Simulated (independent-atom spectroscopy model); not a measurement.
**Data sheet for CsYbF₃ from an independent-atom model**

Density 6.575 g/cm³ (from a DFT-relaxed cell); formula mass 363 g/mol; mass fractions Cs 36.6 %, Yb 47.7 %, F 15.7 %.

**X-ray fluorescence.** Calculated with the Sherman equation for a thick sample under monochromatic light: primary fluorescence only, ideal detector. Only a fixed set of main lines is modelled (Kα, Kβ; from Sc Lℓ, Lη, Lα, Lβ1-4,6,15, Lγ1-3; from Gd Mα and Mβ, which are rough), and Siegbahn partners within 80 eV are merged at their weighted mean. Lines under 1 keV or 0.3 % are left out.

Conditions: 20.216 keV photons, incidence 60°, take-off 40° from the surface.

```
energy (keV)  assignment  relative intensity  depth (μm)
       1.522    Yb Mα1,2                 1.8        0.39
       1.570       Yb Mβ                0.36        0.28
       4.285    Cs Lα1,2                 8.0         2.0
       4.620      Cs Lβ1                 5.7         2.3
       4.690    Cs Lβ3,4                 3.9         2.4
       4.935   Cs Lβ2,15                 1.7         2.7
       5.281      Cs Lγ1                0.82         2.2
       5.549    Cs Lγ2,3                0.76         2.1
       6.545       Yb Lℓ                 3.3         2.9
       7.411    Yb Lα1,2               100.0         3.8
       7.580       Yb Lη                 1.7         4.0
       8.313      Yb Lβ4                16.4         4.9
       8.402      Yb Lβ1                81.6         5.1
       8.456      Yb Lβ6                 1.4         5.1
       8.537      Yb Lβ3                23.0         5.2
       8.757   Yb Lβ2,15                24.8         5.5
       9.780      Yb Lγ1                13.7         4.8
      10.121    Yb Lγ2,3                 8.2         4.3
```

The depth is the 1/e sampling depth of each line in this geometry.

**Photon attenuation.** Computed as the mass-weighted sum of elemental attenuation coefficients from the Elam tables.

| hν (keV) | μ/ρ (cm²/g) | half-value layer (mm) | photo (%) | coherent (%) | incoherent (%) |
| --- | --- | --- | --- | --- | --- |
| 17.48 | 53.19 | 0.0198 | 96.7 | 3.1 | 0.2 |
| 20 | 37.34 | 0.0282 | 96.0 | 3.8 | 0.2 |
| 30 | 12.77 | 0.0826 | 92.7 | 6.5 | 0.8 |
| 40 | 13.07 | 0.0807 | 95.1 | 4.1 | 0.8 |
| 44.4 | 9.977 | 0.106 | 94.3 | 4.6 | 1.1 |
| 52.2 | 6.562 | 0.161 | 92.9 | 5.4 | 1.7 |
| 100 | 2.652 | 0.398 | 91.2 | 4.6 | 4.2 |
| 356 | 0.1690 | 6.24 | 44.6 | 7.1 | 48.3 |

**X-ray optical constants.** Calculated from Henke scattering factors for independent atoms, n = 1 − δ + iβ; rough below about 100 eV and near edges. The attenuation length counts photoabsorption alone, and no critical angle is given where β exceeds 0.3 δ.

```csv
hν (eV),δ,β,attenuation length (μm),critical angle (°)
91.84,1.654e-02,4.671e-02,0.0230,–
109,2.997e-02,4.206e-02,0.0215,–
134,3.074e-02,1.687e-02,0.0437,–
277,6.420e-03,2.988e-03,0.119,–
676.8,1.080e-03,4.230e-04,0.345,–
929.7,8.382e-04,4.286e-04,0.248,–
2620,1.525e-04,3.965e-05,0.950,1.00
4510.8,5.182e-05,6.013e-06,3.64,0.583
6930.3,2.267e-05,2.604e-06,5.47,0.386
22162.9,2.316e-06,8.154e-08,54.6,0.123
```

The total electron density is 1.66 per Å³.
